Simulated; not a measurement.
ZnS (zinc blende, space group No. 216) under volume change, PBEsol in a plane-wave PAW code, scaled uniformly.

| V (Å³/atom) | E − E(relaxed) (meV/atom) | P (GPa) | gap on the k-mesh (eV) |
|---|---|---|---|
| 17.483 | 45.4 | 9.18 | 2.50 |
| 18.059 | [?] | [?] | [?] |
| 18.635 | 4.5 | 2.57 | 2.22 |
| 19.212 | 0.0 | 0.00 | 2.09 |
| 19.788 | [?] | [?] | [?] |
| 20.364 | 15.3 | -4.04 | 1.84 |
| 20.941 | 32.8 | -5.62 | 1.72 |

Question: What belongs in the gaps?

Answer: 
- 18.059, E − E(relaxed) (meV/atom): 19.0
- 18.059, P (GPa): 5.60
- 18.059, gap on the k-mesh (eV): 2.36
- 19.788, E − E(relaxed) (meV/atom): 4.0
- 19.788, P (GPa): -2.19
- 19.788, gap on the k-mesh (eV): 1.96

Question: What does a third-order Birch–Murnaghan fit give for V₀, B₀ and B′?

Answer: V₀ = 19.21 Å³/atom, B₀ = 78.9 GPa, B′ = 4.4.

Question: How does the gap respond to pressure near equilibrium?

Answer: dE_g/d ln V ≈ -4.3 eV, so dE_g/dP = −(dE_g/d ln V)/B₀ ≈ 54 meV/GPa (for the gap sampled on this mesh).

Space group F-43m (zinc blende). The cell was relaxed with PBEsol under the symmetry of its start.

Potentials: the later of the program's two PAW sets.
